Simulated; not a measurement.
Relaxed Nb$_{2}$C (space group Pnma):

```xyz
12
Lattice="10.8093 0.0000 0.0000 0.0000 3.0570 0.0000 0.0000 0.0000 4.9175" Properties=species:S:1:pos:R:3 pbc="T T T"
Nb     3.1997     2.2927     3.6187
Nb     7.6096     0.7642     1.2988
Nb     2.2050     0.7642     1.1599
Nb     8.6044     2.2927     3.7576
Nb     5.8914     0.7642     3.7063
Nb     4.9180     2.2927     1.2112
Nb    10.3226     2.2927     1.2475
Nb     0.4867     0.7642     3.6699
C      4.0562     0.7642     4.8753
C      6.7531     2.2927     0.0422
C      1.3485     2.2927     2.4166
C      9.4609     0.7642     2.5009
```

A phonon eigenvector at Γ is frozen into this cell: atom i moves by Q times the vector below, so Q is the largest atomic displacement, in Å. The cell is held.

| atom | x | y | z |
|---|---|---|---|
| Nb1 | 0.016 | 0.000 | 0.346 |
| Nb2 | 0.016 | 0.000 | 0.346 |
| Nb3 | 0.016 | 0.000 | -0.346 |
| Nb4 | 0.016 | 0.000 | -0.346 |
| Nb5 | -0.034 | 0.000 | 0.999 |
| Nb6 | -0.034 | 0.000 | 0.999 |
| Nb7 | -0.034 | 0.000 | -0.999 |
| Nb8 | -0.034 | 0.000 | -0.999 |
| C9 | 0.135 | 0.000 | 0.569 |
| C10 | 0.135 | 0.000 | 0.569 |
| C11 | 0.135 | 0.000 | -0.569 |
| C12 | 0.135 | 0.000 | -0.569 |

All values below come from LDA (plane waves to 420 eV, PAW, scalar-relativistic). k mesh 4×12×8 (Γ-centred), Fermi-Dirac smearing 0.05 eV. Energies are smeared free energies. With partly filled bands, energies and forces of such displacements shift with the k mesh and the smearing. Nb2C is run without spin polarisation. Nb2C was relaxed with its symmetry unable to fall. This structure of Nb2C comes from the Materials Project and wasn't matched to a measured cell, so whether it has been observed is unchecked. The zero of ΔE is the undisplaced structure.

| Q (Å) | ΔE (meV/cell) |
|---|---|
| -0.180 | 407 |
| -0.120 | 181 |
| -0.060 | 45 |
| 0.000 | 0 |
| 0.060 | 45 |
| 0.120 | 181 |
| 0.180 | 407 |

Problem. Which DFPT wavenumber at Γ belongs to this mode?
(A) 298 cm⁻¹
(B) 649 cm⁻¹
(C) 232 cm⁻¹
(D) 126 cm⁻¹

Solution. D, 126 cm⁻¹. The curvature of the scan gives 126 cm⁻¹

(A displaced cell: forces are minus the slopes of the energy, force constants its curvatures, and phonons follow from these.)
